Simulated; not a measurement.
Na (hcp (Mg type), P6_3/mmc) at seven volumes, plane-wave PAW r²SCAN, shape and atoms relaxed at each (the shape only loosely at 37.753 Å³/atom). One row is withheld.

```
V (Å³/atom)  P (GPa)
-----------  -------
34.355          0.85
35.488          0.53
36.620          0.25
37.753          0.00
38.885         -0.21
40.018             ?
41.151         -0.56
```

Fit the shown pressures and predict the withheld one.

P = (3/2)B₀(x^(7/2) − x^(5/2))[1 + (3/4)(B′ − 4)(x − 1)] with x = (V₀/V)^(2/3). Least squares on the six rows gives V₀ = 37.769 Å³/atom, B₀ = 7.6 GPa, B′ = 3.53. At V = 40.018, x = 0.9622 and P = -0.40 GPa. The run itself gave -0.40 GPa.

The first step of the workflow began from a Materials Project structure, measured or hypothetical; the Crystallography Open Database files this formula in space group No. 194, but the cells were not matched. It is not the phase usual at ambient conditions (space group No. 229). The cell at 37.753 Å³/atom keeps a stress of up to 0.2 GPa along its axes, though its mean pressure is near zero, and its c/a is smaller than in the other rows. The r²SCAN relaxation kept the symmetry of its start; of distortions, only those at the zone centre were tested.

Potentials: the later of the program's two PAW sets.
